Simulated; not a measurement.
Clean, relaxed (100) surface of Sn, space group I4/mmm (No. 139) (top face towards +c; atoms held fixed, by place in the list: 1, 2):

```xyz
5
Lattice="3.2347 0.0000 0.0000 0.0000 5.0678 0.0000 0.0000 0.0000 23.4693" Properties=species:S:1:pos:R:3 pbc="T T T"
Sn    1.6173    2.5339    8.5000
Sn    0.0000    0.0000   10.1173
Sn    1.6173    2.5339   11.5802
Sn    0.0000    0.0000   13.3537
Sn    1.6173    2.5339   14.6268
```

These are results of DFT PBEsol, scalar-relativistic, plane waves, PAW, not measurements. Settings: cutoff 420 eV, Γ-centred mesh 9×6×1 on the computed 5-atom cell, Gaussian smearing of 0.10 eV; no spin polarisation. A dipole correction removes the field between periodic images along c.

C (atom) is adsorbed on the top face, one adsorbate per 16.4 Å², and relaxed from 3 starting sites (fractions of a and b). E_ads counts from the clean slab and the free adsorbate (spin-polarised where it has unpaired electrons); negative means bound. Heights count from the highest slab atom after relaxation. Δφ is the top face's. Δp counts per cell along +c. Bonded neighbours lie within 1.25 times the sum of covalent radii (1.35 for H) and, on that scale, within 12 % of the closest. With the adsorbate the cell is lengthened along c to keep the vacuum.

```
                           start ends at E_ads (eV) height (Å) shortest contact  Δφ (eV)  Δp (e·Å)
        top (Sn) at (0.50, 0.50) (0.50, 0.50), 1 bonded neighbour (Sn)       -2.07        2.08       C–Sn 2.08 Å    +2.45    -0.239
  bridge (Sn-Sn) at (0.00, 0.50) (0.00, 0.50), 2 bonded neighbours (Sn)       -3.71        1.18       C–Sn 2.00 Å    +1.97    -0.209
hollow (over Sn) at (0.00, 0.00) (0.00, 0.00), 1 bonded neighbour (Sn), largest slab move 0.6 Å       -3.44        0.09       C–Sn 2.14 Å    +0.59    -0.075
```

Among the sites tried, the lowest end comes from the bridge (Sn-Sn) at (0.00, 0.50) start; other sites may lie lower.

Each end is the local minimum or symmetric point that its start leads to. The slab is only 6.5 Å thick, so the energies aren't converged with thickness.

For at least one of the starts the bottom face's work function also shifts by over 0.1 eV: the slab is too thin to screen the adsorbate, so the work functions aren't converged with thickness.

The adsorbed runs have no spin polarisation, so weakly bound open-shell ends lie too high.

The reference crystal is a form of Sn, which isn't its usual structure.

Wall times, where recorded: PBEsol cell relaxation, 20 s on one thread; PBEsol single point, 86 s on 4 threads; PBEsol relaxation (4 runs, 5 to 6 atoms), 66 s to 2.2 min each on 2 threads. They ran on various AMD EPYC, Arm Neoverse and Intel Xeon processors (where recorded). Launch command of the longest: `dft run input.yaml --threads 2 --pin off --max-ram 5120MiB --backend cpu --events-out ev --progress --plain --runs-dir out`. Each time covers all that its run computed. Some hosts were shared, and the program was a development build.
